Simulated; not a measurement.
Starting cell, HgS (zinc blende):

```xyz
4
Lattice="0.0000 5.9283 5.9283 2.9642 0.0000 2.9642 2.9642 2.9642 0.0000" Properties=species:S:1:pos:R:3 pbc="T T T"
S      4.4463     4.4463     4.4463
S      4.4463     7.4104     7.4104
Hg     0.0000     0.0000     0.0000
Hg     2.9642     5.9283     2.9642
```

The atoms are displaced by Q × the pattern below (from a DFPT mode at L = (0.5, 0.0, 0.0), largest move 1; Q in Å), at fixed cell. It is one choice among 2 degenerate patterns. (q is in reciprocal vectors of the primitive cell; the cell shown is doubled to hold the pattern.)

```
atom       x       y       z
----  ------  ------  ------
S1    -0.200   0.365  -0.566
S2     0.200  -0.365   0.566
Hg3    0.285  -0.520   0.805
Hg4   -0.285   0.520  -0.805
```

The numbers are results of r2SCAN (plane waves to 500 eV, PAW, scalar-relativistic), not measurements. k mesh 5×10×10 (Γ-centred), Fermi-Dirac smearing 0.05 eV. E stands for the smeared free energy. With partly filled bands, energies and forces of such displacements shift with the k mesh and the smearing. At this level the bands of HgS touch or barely overlap. HgS was relaxed with its symmetry unable to fall. Spin-orbit coupling is left out, though Hg is heavy. The zero of ΔE is the undisplaced structure. The last digit holds for this mesh only.

```json
[
 {"Q (Å)": "-0.2800", "ΔE (meV/cell)": "34.47"},
 {"Q (Å)": "-0.2333", "ΔE (meV/cell)": "22.49"},
 {"Q (Å)": "-0.1867", "ΔE (meV/cell)": "13.60"},
 {"Q (Å)": "-0.1400", "ΔE (meV/cell)": "withheld"},
 {"Q (Å)": "-0.0933", "ΔE (meV/cell)": "3.12"},
 {"Q (Å)": "-0.0467", "ΔE (meV/cell)": "0.76"},
 {"Q (Å)": "0.0000", "ΔE (meV/cell)": "0.00"},
 {"Q (Å)": "0.0467", "ΔE (meV/cell)": "0.76"},
 {"Q (Å)": "0.0933", "ΔE (meV/cell)": "3.12"},
 {"Q (Å)": "0.1400", "ΔE (meV/cell)": "withheld"},
 {"Q (Å)": "0.1867", "ΔE (meV/cell)": "13.60"},
 {"Q (Å)": "0.2333", "ΔE (meV/cell)": "22.49"},
 {"Q (Å)": "0.2800", "ΔE (meV/cell)": "34.47"}
]
```

Question: Fit an even polynomial form (powers 2, 4, 6) to the given rows and predict ΔE at Q = -0.1400.

Answer: Least squares on the 11 given rows: ΔE = (346.7)·Q² + (1300)·Q⁴ + (-1463)·Q⁶, in meV/cell with Q in Å; root-mean-square residual 0.003 meV/cell. At -0.1400 the fit gives 7.28 meV/cell; the calculation gives 7.28 meV/cell, the same to the digits shown. The quadratic term alone would give 6.80 meV/cell.

(A displaced cell: forces are minus the slopes of the energy, force constants its curvatures, and phonons follow from these.)
